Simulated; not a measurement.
Consider the following.

YbGe₂:
```
YbGe2
1.0
    3.92662     0.00000     0.00000
    0.00000     3.92662     0.00000
    0.00000     0.00000     4.56545
Ge Yb
2 1
Cartesian
  1.96331   0.00000   0.00000
  0.00000   1.96331   0.00000
  0.00000   0.00000   2.28273
```

This is the PBE-relaxed structure.

Question: All from plane-wave PAW PBE, unless another level is named. Estimate the electronic character.

Answer: metallic (no gap).

Question: Give the formation energy from the elements (no fitted shifts).

Answer: -0.30 eV/atom.

Question: And the density of states at the Fermi level?

Answer: 1.4 states/eV per atom (mean over ±0.08 eV).

Space group P4/mmm. A made-up cell: these elements were put on the sites of a structure type; neither database checked (COD, Materials Project) lists it. Its standing as an ambient phase is unchecked. Symmetry was held in the PBE relaxation; its stability against distortions is not shown here. The workflow began spin-polarised and lost its moments. The 4f shell is in the valence. No Hubbard U is applied. The references are the lowest solids computed at this level, not always the standard phases. Scalar-relativistic: spin–orbit coupling is off unless named, which matters more the heavier the elements.

Potentials: the later of the program's two PAW sets.
